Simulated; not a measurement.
CH3SH on the (100) surface of MgO, space group Fm-3m (No. 225) (top face towards +c; held atoms: 1, 2, 3, 4, 5, 6, 7, 8, 9, 10, 11, 12, 13, 14, 15, 16), one molecule per 35.4 Å². Starting structure (flat, lowest atom H over a bridge Mg-O site; the molecule's atoms stand last):

```yaml
crystal:
  lattice:
    - [5.95062, 0.00000, 0.00000]
    - [0.00000, 5.95062, 0.00000]
    - [0.00000, 0.00000, 26.12418]
  atoms:
    - { symbol: Mg, position: [0.25000, 0.25000, 0.30623] }
    - { symbol: Mg, position: [0.25000, 0.75000, 0.30623] }
    - { symbol: Mg, position: [0.75000, 0.25000, 0.30623] }
    - { symbol: Mg, position: [0.75000, 0.75000, 0.30623] }
    - { symbol: O, position: [0.50000, 0.50000, 0.30623] }
    - { symbol: O, position: [0.50000, 0.00000, 0.30623] }
    - { symbol: O, position: [0.00000, 0.50000, 0.30623] }
    - { symbol: O, position: [0.00000, 0.00000, 0.30623] }
    - { symbol: Mg, position: [0.50000, 0.50000, 0.38676] }
    - { symbol: Mg, position: [0.50000, 0.00000, 0.38676] }
    - { symbol: Mg, position: [0.00000, 0.50000, 0.38676] }
    - { symbol: Mg, position: [0.00000, 0.00000, 0.38676] }
    - { symbol: O, position: [0.75000, 0.75000, 0.38676] }
    - { symbol: O, position: [0.75000, 0.25000, 0.38676] }
    - { symbol: O, position: [0.25000, 0.75000, 0.38676] }
    - { symbol: O, position: [0.25000, 0.25000, 0.38676] }
    - { symbol: Mg, position: [0.75000, 0.75000, 0.46763] }
    - { symbol: Mg, position: [0.75000, 0.25000, 0.46763] }
    - { symbol: Mg, position: [0.25000, 0.75000, 0.46763] }
    - { symbol: Mg, position: [0.25000, 0.25000, 0.46763] }
    - { symbol: O, position: [0.00000, 0.00000, 0.46741] }
    - { symbol: O, position: [0.00000, 0.50000, 0.46741] }
    - { symbol: O, position: [0.50000, 0.00000, 0.46741] }
    - { symbol: O, position: [0.50000, 0.50000, 0.46741] }
    - { symbol: Mg, position: [0.00000, 0.00000, 0.54765] }
    - { symbol: Mg, position: [0.00000, 0.50000, 0.54765] }
    - { symbol: Mg, position: [0.50000, 0.00000, 0.54765] }
    - { symbol: Mg, position: [0.50000, 0.50000, 0.54765] }
    - { symbol: O, position: [0.25000, 0.25000, 0.54958] }
    - { symbol: O, position: [0.25000, 0.75000, 0.54958] }
    - { symbol: O, position: [0.75000, 0.25000, 0.54958] }
    - { symbol: O, position: [0.75000, 0.75000, 0.54958] }
    - { symbol: C, position: [0.69402, 0.95755, 0.67423] }
    - { symbol: S, position: [0.99813, 0.93454, 0.67423] }
    - { symbol: H, position: [0.62500, 0.87500, 0.70892] }
    - { symbol: H, position: [0.64558, 0.13757, 0.67423] }
    - { symbol: H, position: [0.62500, 0.87500, 0.63953] }
    - { symbol: H, position: [0.99095, 0.69807, 0.67423] }
```

Method: DFT PBE+D3(BJ), scalar-relativistic, plane waves, PAW. Plane waves to 420 eV, a k mesh through Γ of 3×3×1 on the computed 38-atom cell and Gaussian smearing (0.05 eV); no spin polarisation. The cell repeats along c with a dipole correction in the vacuum.

E_ads is per molecule, from the clean relaxed slab and the free relaxed molecule; negative means bound; no zero-point or thermal terms, forces under 0.04 eV/Å, and the free molecule is spin-polarised where open-shell. Heights count from the highest slab atom.

Problem. What does it relax to?

Solution. E_ads = -0.59 eV; the molecule stays whole. Final structure after 10 steps:

```yaml
crystal:
  lattice:
    - [5.95062, 0.00000, 0.00000]
    - [0.00000, 5.95062, 0.00000]
    - [0.00000, 0.00000, 26.12418]
  atoms:
    - { symbol: Mg, position: [0.25000, 0.25000, 0.30623] }
    - { symbol: Mg, position: [0.25000, 0.75000, 0.30623] }
    - { symbol: Mg, position: [0.75000, 0.25000, 0.30623] }
    - { symbol: Mg, position: [0.75000, 0.75000, 0.30623] }
    - { symbol: O, position: [0.50000, 0.50000, 0.30623] }
    - { symbol: O, position: [0.50000, 0.00000, 0.30623] }
    - { symbol: O, position: [0.00000, 0.50000, 0.30623] }
    - { symbol: O, position: [0.00000, 0.00000, 0.30623] }
    - { symbol: Mg, position: [0.50000, 0.50000, 0.38676] }
    - { symbol: Mg, position: [0.50000, 0.00000, 0.38676] }
    - { symbol: Mg, position: [0.00000, 0.50000, 0.38676] }
    - { symbol: Mg, position: [0.00000, 0.00000, 0.38676] }
    - { symbol: O, position: [0.75000, 0.75000, 0.38676] }
    - { symbol: O, position: [0.75000, 0.25000, 0.38676] }
    - { symbol: O, position: [0.25000, 0.75000, 0.38676] }
    - { symbol: O, position: [0.25000, 0.25000, 0.38676] }
    - { symbol: Mg, position: [0.75074, 0.75045, 0.46769] }
    - { symbol: Mg, position: [0.75077, 0.24941, 0.46769] }
    - { symbol: Mg, position: [0.24924, 0.75050, 0.46768] }
    - { symbol: Mg, position: [0.24927, 0.24945, 0.46764] }
    - { symbol: O, position: [0.99993, 0.99987, 0.46789] }
    - { symbol: O, position: [0.99998, 0.50002, 0.46739] }
    - { symbol: O, position: [0.50009, 0.99987, 0.46731] }
    - { symbol: O, position: [0.50006, 0.50005, 0.46712] }
    - { symbol: Mg, position: [0.00046, 0.00020, 0.55047] }
    - { symbol: Mg, position: [0.00024, 0.49975, 0.54718] }
    - { symbol: Mg, position: [0.49929, 0.00028, 0.54671] }
    - { symbol: Mg, position: [0.49959, 0.49961, 0.54678] }
    - { symbol: O, position: [0.25168, 0.25128, 0.54929] }
    - { symbol: O, position: [0.25145, 0.74878, 0.54979] }
    - { symbol: O, position: [0.74844, 0.25134, 0.54973] }
    - { symbol: O, position: [0.74846, 0.74814, 0.54962] }
    - { symbol: C, position: [0.68431, 0.96643, 0.66679] }
    - { symbol: S, position: [0.98119, 0.02629, 0.65708] }
    - { symbol: H, position: [0.64737, 0.92839, 0.70692] }
    - { symbol: H, position: [0.59536, 0.12022, 0.65556] }
    - { symbol: H, position: [0.63336, 0.82849, 0.64143] }
    - { symbol: H, position: [0.05936, 0.81808, 0.66809] }
```

Each end is the local minimum that its start leads to.

Wall times, where recorded: PBE+D3(BJ) cell relaxation (2 atoms), 1.9 s; PBE+D3(BJ) single point (3 runs, 6 to 38 atoms), 2.1 to 29 s each; PBE+D3(BJ) relaxation (3 runs, 32 to 38 atoms), 41 s to 8.2 min each. They ran on 4 threads of Arm Neoverse V2. Launch command: `dft run input.yaml --threads 4 --pin off --max-ram 10240MiB --backend cpu --events-out ev --progress --plain --runs-dir out`. This isn't a like-for-like benchmark. The hosts were shared, so the times are rough. The program was a development build.
